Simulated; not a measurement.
Relaxed-ion elastic tensor of CdI₂ in space group P-3m1 (No. 164; Pearson symbol hP9) in GPa (Voigt order), plane-wave PAW r²SCAN+D4; density 5.53 g/cm³, 36.66 Å³ per atom.

|  | 1 | 2 | 3 | 4 | 5 | 6 |
|---|---|---|---|---|---|---|
| 1 | 42.9 | 16.4 | 6.6 | 0.1 | 0.0 | 0.0 |
| 2 | 16.4 | 42.9 | 6.6 | -0.1 | 0.0 | 0.0 |
| 3 | 6.6 | 6.6 | 18.1 | 0.0 | 0.0 | 0.0 |
| 4 | 0.1 | -0.1 | 0.0 | 4.6 | 0.0 | 0.0 |
| 5 | 0.0 | 0.0 | 0.0 | 0.0 | 4.6 | 0.1 |
| 6 | 0.0 | 0.0 | 0.0 | 0.0 | 0.1 | 13.3 |

### Question
Is the crystal mechanically stable?

### Answer
Yes: the smallest eigenvalue of C is 4.6 GPa.

### Question
Work out the Voigt, Reuss and Hill averages.

### Answer
K_V = 18.1, K_R = 14.2, K_H = 16.2; G_V = 9.5, G_R = 7.2, G_H = 8.3 GPa.

### Question
Give Young's modulus, Poisson's ratio, Pugh's ratio and the universal anisotropy index.

### Answer
E = 9KG/(3K + G) = 21.3 GPa; ν = 0.28; K/G = 1.94 (ductile by the Pugh limit of 1.75); A_U = 5G_V/G_R + K_V/K_R − 6 = 1.85.

### Question
Estimate the sound speeds and the Debye temperature.

### Answer
v_l = √((K + 4G/3)/ρ) = 2220 m/s, v_t = √(G/ρ) = 1230 m/s, mean 1370 m/s; Θ = (h/k)(3n/4πV)^(1/3) v_m = 123 K.

### Question
Solve the Christoffel equation for the three sound speeds along x, y, z.

### Answer
Eigenvalues of C_ijkl n_j n_l equal ρv². In km/s, slowest first: x 0.91, 1.55, 2.79; y 0.91, 1.55, 2.79; z 0.91, 0.91, 1.81.

### Question
How much does each axis shrink under pressure?

### Answer
Linear compressibilities β_i = Σ_j S_ij (j = 1 to 3): x 12, y 12, z 47 per TPa.

The first step of the workflow began from a Materials Project structure, measured or hypothetical; the Crystallography Open Database files this formula in space group No. 164, but the cells were not matched. Whether it is the stable phase at ambient conditions was not checked. Symmetry was held in the r²SCAN+D4 relaxation; whether a distortion lowers the energy is not shown. Spin–orbit coupling is left out wherever it is not named.

Potentials: the later of the program's two PAW sets.
